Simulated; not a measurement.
A distorted cell of Ge (space group I4_1/amd):

```xyz
4
Lattice="-5.0776 5.0776 2.7788 0.0000 0.0000 2.7788 2.5388 2.5388 -1.3894" Properties=species:S:1:pos:R:3 pbc="T T T"
Ge    -2.5388     5.0776     3.4735
Ge     0.0000     2.5388     2.0841
Ge    -5.1837     5.1837     4.1682
Ge    -2.4327     2.4327     2.7788
```

These are LDA (plane waves to 420 eV, PAW, scalar-relativistic) values and carry that method's errors. k mesh 19×19×19 (Γ-centred), Fermi-Dirac smearing 0.05 eV. Stress and pressure are positive under compression. With partly filled bands, energies and forces of such displacements shift with the k mesh and the smearing. Ge was relaxed with its symmetry unable to fall. This structure of Ge comes from the Materials Project and wasn't matched to a measured cell, so whether it has been observed is unchecked; the measured ambient cells at hand have space group No. 227.

Predict the force on every atom, in eV/Å.


```
atom      Fx      Fy     Fz
----  ------  ------  -----
Ge1    0.000   0.000  0.000
Ge2    0.000   0.000  0.000
Ge3    0.706  -0.706  0.000
Ge4   -0.706   0.706  0.000
```

(A displaced cell: forces are minus the slopes of the energy, force constants its curvatures, and phonons follow from these.)
